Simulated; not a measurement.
LiF (rock salt, Fm-3m) at seven volumes, LDA (plane waves, PAW), scaled uniformly. One row is withheld.

| V (Å³/atom) | P (GPa) | gap on the k-mesh (eV) |
|---|---|---|
| 6.794 | 10.01 | 10.71 |
| 7.018 | 6.13 | 10.35 |
| 7.242 | 2.82 | 10.01 |
| 7.466 | -0.01 | 9.70 |
| 7.690 | ? | ? |
| 7.914 | -4.47 | 9.13 |
| 8.138 | -6.23 | 8.88 |

Problem. Fit the shown pressures and predict the withheld one.

Solution. P = (3/2)B₀(x^(7/2) − x^(5/2))[1 + (3/4)(B′ − 4)(x − 1)] with x = (V₀/V)^(2/3). Least squares on the six rows gives V₀ = 7.466 Å³/atom, B₀ = 86.8 GPa, B′ = 4.27. At V = 7.690, x = 0.9805 and P = -2.41 GPa. The run itself gave -2.42 GPa.

Problem. Do the same for the gap.

Solution. A parabola in y = ln(V/V₀) gives E_g = 9.70 + (-10.1)y + (7)y² eV; at y = 0.0296 that is 9.41 eV. The run gave 9.41 eV.

The cell was relaxed with LDA under the symmetry of its start; phonons on a q-mesh show no instability.

Potentials: the later of the program's two PAW sets.
